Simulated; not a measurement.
Data:

KMgF₃:
```
CELL_PARAMETERS angstrom
      3.99125     0.00000     0.00000
      0.00000     3.99125     0.00000
      0.00000     0.00000     3.99125
ATOMIC_POSITIONS crystal
  K  0.50000 0.50000 0.50000
  Mg 0.00000 0.00000 0.00000
  F  0.00000 0.50000 0.00000
  F  0.50000 0.00000 0.00000
  F  0.00000 0.00000 0.50000
```

This is the PBEsol-relaxed structure.

All from plane-wave PAW PBEsol, unless another level is named. Predict the static dielectric constant ε0 (ions relaxed, cell fixed).

7.06.

Predict the Born charges (a third of the trace).

K +1.19, Mg +2.00, F -1.06 e.

Give the electronic dielectric constant ε∞ (DFPT).

2.12.

Space group Pm-3m (cubic perovskite). Symmetry was held in the PBEsol relaxation; phonons on a q-mesh show no instability.

Potentials: the later of the program's two PAW sets.
